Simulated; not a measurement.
**Across 4 crystals: the Stoner enhancement**

Functional: r²SCAN. Free runs of these cells end without moments; the starts listed are those of the smallest held moment. χ is M over the holding field at the smallest held moment (default PAW files), N(E_F) the unpolarised density of states averaged over the smearing, and S = χ/(μB·N) the Stoner enhancement; on these meshes S is rough.

Cells, held fixed (database entries or supercells of them):
- HfTi (P-6m2): cell vectors (3.086, 0.000, 0.000); (-1.543, 2.673, 0.000); (0.000, 0.000, 4.829) Å; Hf1 (0.667 0.333 0.500), Ti2 (0.333 0.667 0.000); starts Hf1 0.05 μB, Ti2 0.05 μB; 12×12×7 mesh, smearing 0.05 eV
- NiHg (P4/mmm): cell vectors (2.984, 0.000, 0.000); (0.000, 2.984, 0.000); (0.000, 0.000, 3.140) Å; Ni1 (0.500 0.500 0.500), Hg2 (0.000 0.000 0.000); starts Ni1 0.05 μB; 13×13×12 mesh, smearing 0.1 eV
- ScPt (Pm-3m): cell vectors (3.270, 0.000, 0.000); (0.000, 3.270, 0.000); (0.000, 0.000, 3.270) Å; Sc1 (0.500 0.500 0.500), Pt2 (0.000 0.000 0.000); starts Sc1 0.1 μB, Pt2 0.1 μB; 10×10×10 mesh, smearing 0.03 eV
- CrIr (P-6m2): cell vectors (2.668, 0.000, 0.000); (-1.334, 2.310, 0.000); (0.000, 0.000, 4.200) Å; Cr1 (0.667 0.333 0.000), Ir2 (0.333 0.667 0.500); starts Cr1 0.05 μB, Ir2 0.05 μB; 16×16×9 mesh, smearing 0.1 eV

```json
{"crystal": "HfTi (P-6m2)", "N(E_F) (states/eV/atom)": "0.77", "χ (μB/atom per 1000 T)": "0.082", "S": "1.8"}
{"crystal": "NiHg (P4/mmm)", "N(E_F) (states/eV/atom)": "?", "χ (μB/atom per 1000 T)": "0.069", "S": "2.3"}
{"crystal": "ScPt (Pm-3m)", "N(E_F) (states/eV/atom)": "0.59", "χ (μB/atom per 1000 T)": "?", "S": "2.3"}
{"crystal": "CrIr (P-6m2)", "N(E_F) (states/eV/atom)": "0.88", "χ (μB/atom per 1000 T)": "0.191", "S": "3.8"}
```

Task: Give the missing entry: row "NiHg (P4/mmm)", column "N(E_F) (states/eV/atom)".

Result: 0.52.

Task: Give the missing entry: row "ScPt (Pm-3m)", column "χ (μB/atom per 1000 T)".

Result: 0.077.

The series draws on cells whose two smallest held moments give the same S within 15 % and whose N(E_F) agrees with the run's entropy; others aren't listed.

The PAW files were made with PBE; the program remakes their cores once for the run's functional and then keeps them frozen. The runs typed with the search for lower states off end where their start leads. Spin–orbit coupling is left out although heavy atoms are present. r²SCAN is known to give itinerant transition metals moments and polarisation energies that are too large. None of this fixes the real material's magnetic order: only patterns that fit the cell were computed, at zero temperature, with a functional that can overstate moments.

Run times: 8 timed runs behind this (inputs of 2 atoms) needed 6.1 to 61 s of wall time each (median 19 s), on one thread of Arm Neoverse V1 or Arm Neoverse V2. Launch command: `dft run input.yaml --threads 1 --pin off --max-ram 3072MiB --backend cpu --events-out ev --progress --plain --runs-dir out`. The hosts were shared with other jobs. The program was a development build.
